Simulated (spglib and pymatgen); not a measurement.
Space group R-3m, hexagonal axes (No. 166); a = b = 4.277 Å, c = 31.696 Å, α = β = 90.00°, γ = 120.00°

```
atom  site  symmetry       x       y       z
----  ----  --------  ------  ------  ------
Bi      6c        3m  0.0000  0.0000  0.4006
Te      3a       -3m  0.0000  0.0000  0.0000
Se      6c        3m  0.0000  0.0000  0.2182
```

Problem. Decompose the zone-centre vibrations into irreducible representations and say which are IR or Raman active.

Solution. Point group -3m, 5 atoms in the primitive cell, 15 modes. Γ = 2A1g + 2Eg + 3A2u + 3Eu. Acoustic: A2u + Eu. IR active: 2A2u + 2Eu. Raman active: 2A1g + 2Eg. Silent: none. (Labels as in phonopy's character tables, standard setting.)

The structure is the DFT-relaxed one (GGA, GGA+U or r2SCAN) of Materials Project entry mp-31406. Worked out with spglib and pymatgen to 0.01 Å.
